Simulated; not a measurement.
ErAl$_{3}$C$_{3}$:
```yaml
crystal:
  lattice:
    - [3.40688, 0.00000, 0.00000]
    - [-1.70344, 2.95044, 0.00000]
    - [0.00000, 0.00000, 17.15017]
  atoms:
    - { symbol: Er, position: [0.00000, 0.00000, 0.00000] }
    - { symbol: Er, position: [0.00000, 0.00000, 0.50000] }
    - { symbol: Al, position: [0.66667, 0.33333, 0.86686] }
    - { symbol: Al, position: [0.33333, 0.66667, 0.13314] }
    - { symbol: Al, position: [0.33333, 0.66667, 0.36686] }
    - { symbol: Al, position: [0.66667, 0.33333, 0.63314] }
    - { symbol: Al, position: [0.66667, 0.33333, 0.25000] }
    - { symbol: Al, position: [0.33333, 0.66667, 0.75000] }
    - { symbol: C, position: [0.66667, 0.33333, 0.40800] }
    - { symbol: C, position: [0.33333, 0.66667, 0.59200] }
    - { symbol: C, position: [0.33333, 0.66667, 0.90800] }
    - { symbol: C, position: [0.66667, 0.33333, 0.09200] }
    - { symbol: C, position: [0.66667, 0.33333, 0.75000] }
    - { symbol: C, position: [0.33333, 0.66667, 0.25000] }
```

Relaxed with r²SCAN.

### Question
Which orbitals make up the states near the band edges in DFT-r²SCAN with PAW potentials?

### Answer
Top 1 eV of the valence band: C 2p 79 %, Er 4f 6 %, Al 3p 6 %. Bottom 1 eV of the conduction band: Er 4f 82 %, Er 5d 9 %. Projections are on Löwdin-orthogonalised atomic valence shells; empty p or d shells of many metals are not among them.

### Question
Tabulate the density of states.

### Answer
States/eV per cell of 14 atoms, in 0.25 eV bins, energy from the valence-band maximum.

```tsv
E (eV)	total	Er 4f	C 2p	Al 3p
-7.90	0.00	0.00	0.00	0.00
-7.65	0.00	0.00	0.00	0.00
-7.40	0.00	0.00	0.00	0.00
-7.15	0.00	0.00	0.00	0.00
-6.90	0.33	0.00	0.16	0.05
-6.65	2.65	0.01	1.28	0.47
-6.40	4.50	0.05	2.26	0.73
-6.15	8.24	0.20	4.21	1.16
-5.90	8.33	0.35	4.12	1.43
-5.65	3.53	0.24	1.73	0.52
-5.40	5.29	1.69	1.91	0.54
-5.15	23.24	19.84	1.75	0.53
-4.90	5.11	1.40	1.99	0.55
-4.65	3.84	0.51	1.79	0.61
-4.40	4.26	0.66	1.95	0.73
-4.15	9.37	3.36	3.37	1.37
-3.90	30.20	24.27	3.37	1.43
-3.65	8.82	2.64	3.53	1.50
-3.40	6.93	1.01	3.54	1.36
-3.15	7.55	1.51	3.76	1.37
-2.90	15.68	8.95	4.31	1.34
-2.65	24.86	17.27	4.81	1.36
-2.40	11.53	1.97	6.20	1.46
-2.15	10.51	0.73	6.55	1.29
-1.90	7.55	0.41	4.97	0.81
-1.65	6.07	0.32	4.19	0.62
-1.40	8.77	0.35	6.43	0.75
-1.15	9.06	0.38	6.90	0.67
-0.90	3.34	0.20	2.58	0.22
-0.65	1.79	0.13	1.43	0.09
-0.40	0.59	0.02	0.50	0.02
-0.15	0.07	0.00	0.06	0.00
0.10	0.01	0.00	0.00	0.00
0.35	0.31	0.00	0.05	0.03
0.60	1.12	0.14	0.18	0.10
0.85	7.78	6.05	0.42	0.20
1.10	16.86	15.19	0.59	0.20
1.35	2.33	1.02	0.36	0.13
1.60	1.62	0.19	0.32	0.14
1.85	1.74	0.10	0.36	0.16
2.10	2.03	0.07	0.43	0.19
2.35	2.45	0.06	0.50	0.24
2.60	2.14	0.04	0.40	0.25
2.85	2.77	0.02	0.43	0.70
3.10	5.17	0.04	0.77	1.34
3.35	5.92	0.05	0.93	1.49
3.60	4.05	0.03	0.63	1.03
3.85	2.25	0.01	0.28	0.58
4.10	3.41	0.01	0.48	0.95
4.35	4.30	0.01	0.52	1.26
4.60	5.24	0.01	0.50	1.49
4.85	3.81	0.00	0.32	0.80
```

Space group P6_3/mmc. The first step of the workflow began from a Materials Project structure, measured or hypothetical; the Crystallography Open Database copy checked does not list it. Its standing as an ambient phase is unchecked. The cell keeps a stress of up to 0.2 GPa. The cell was relaxed with r²SCAN under the symmetry of its start; its stability against distortions is not shown here. Magnetic state: the run started spin-polarised and ended ferromagnetic (6.0 μB per cell), the only order run, not a proven ground state. Caveat: open 4f shells can settle in a state that is not the lowest. Other orbital occupations within this spin state were not tried. No Hubbard U is applied. Scalar-relativistic: spin–orbit coupling is off unless named, which matters more the heavier the elements.

Potentials: the later of the program's two PAW sets.
